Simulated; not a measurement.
Molecular dynamics on a 1×1×1 supercell (4 atoms) of SiGe (ordering on diamond), relaxed with r2SCAN. Forces come from PBEsol: a Nosé-Hoover thermostat at fixed volume, 1700 K, steps of 3 fs. Spin polarisation is off, nuclei are classical, and the run is far too short for thermal averages. The structure comes from a prototype and may be hypothetical.

```yaml
crystal:
  lattice:
    - [1.9620006346, 1.1327615945, 6.4003360102]
    - [-1.9620006346, 1.1327615945, 6.4003360102]
    - [0.0, -2.2655231891, 6.4003360102]
  atoms:
    - { symbol: Si, position: [0.4388308774, 0.4388308774, 0.4388308774] }
    - { symbol: Ge, position: [0.9359736046, 0.9359736046, 0.9359736046] }
    - { symbol: Ge, position: [0.0640263954, 0.0640263954, 0.0640263954] }
    - { symbol: Si, position: [0.5611691226, 0.5611691226, 0.5611691226] }
kpoints:
  mp_grid: { grid: [4, 4, 4] }
hamiltonian:
  xc: pbesol
scf:
  occupations: { method: fermi_dirac, width: 0.146 }
md:
  ensemble: nvt_nose_hoover
  temperature: 1700
  timestep: 3.0
  n_steps: 40
  initial_velocities: maxwell_boltzmann
  seed: 894
```

Command: `dft run input.yaml --threads 4 --pin off --max-ram 3686MiB --backend cpu --events-out ev --progress --plain --runs-dir out`. Wall time 55 s on 4 threads of Arm Neoverse V1, with other jobs on the host, load about 1.0 per core; peak host memory 0.41 GiB.

Q: How do temperature and energy develop?

A: The temperature starts at 1700 K, is lowest at step 8 (469 K, 24 fs) and ends at 513 K. The thermostat hasn't had time to restore it. The atoms start on their lattice sites with kinetic energy alone, so much of it first passes into potential energy. 
```tsv
step	t (fs)	T (K)	free energy F from step 0 (meV/atom)	kinetic energy (meV/atom)	largest force (eV/Å)
0	0	1700	0.0	164.8	0.05
1	3	1648	5.2	159.7	0.58
2	6	1499	19.7	145.4	1.12
3	9	1284	40.9	124.5	1.60
4	12	1040	64.9	100.8	2.00
5	15	808	87.8	78.3	2.30
6	18	621	106.2	60.2	2.50
7	21	504	117.8	48.9	2.59
8	24	469	121.3	45.5	2.58
9	27	517	116.9	50.2	2.48
10	30	638	105.5	61.9	2.32
11	33	814	89.0	78.9	2.10
12	36	1019	69.8	98.8	1.81
13	39	1222	51.0	118.5	1.45
14	42	1390	35.9	134.7	1.02
15	45	1489	27.8	144.4	0.76
16	48	1497	28.7	145.2	1.02
17	51	1409	39.1	136.6	1.54
18	54	1243	57.1	120.5	2.10
19	57	1036	79.0	100.4	2.56
20	60	837	99.9	81.1	2.86
21	63	690	115.4	66.9	2.96
22	66	620	123.3	60.1	2.85
23	69	628	123.5	60.9	2.56
24	72	695	118.1	67.4	2.18
25	75	791	110.1	76.7	1.81
26	78	884	102.8	85.7	1.56
27	81	953	98.3	92.4	1.53
28	84	986	97.5	95.6	1.68
29	87	986	100.1	95.6	1.87
30	90	963	105.1	93.4	2.02
31	93	929	111.1	90.0	2.07
32	96	891	117.5	86.4	2.01
33	99	852	123.9	82.6	1.86
34	102	809	130.7	78.5	1.68
35	105	759	138.3	73.5	1.81
36	108	699	146.7	67.8	1.99
37	111	634	155.4	61.5	2.16
38	114	574	163.7	55.6	2.30
39	117	530	170.2	51.3	2.40
40	120	513	174.0	49.7	2.48
```

Positions (Å) and forces (eV/Å) at step 40:
```
Si   0.159  -0.129   8.441     1.514   0.863   1.088
Ge  -0.361   0.046  17.986     0.013  -1.101   0.377
Ge   0.449   0.025   1.200    -2.215  -0.765  -0.797
Si  -0.387  -0.056  10.800     0.688   1.004  -0.668
```
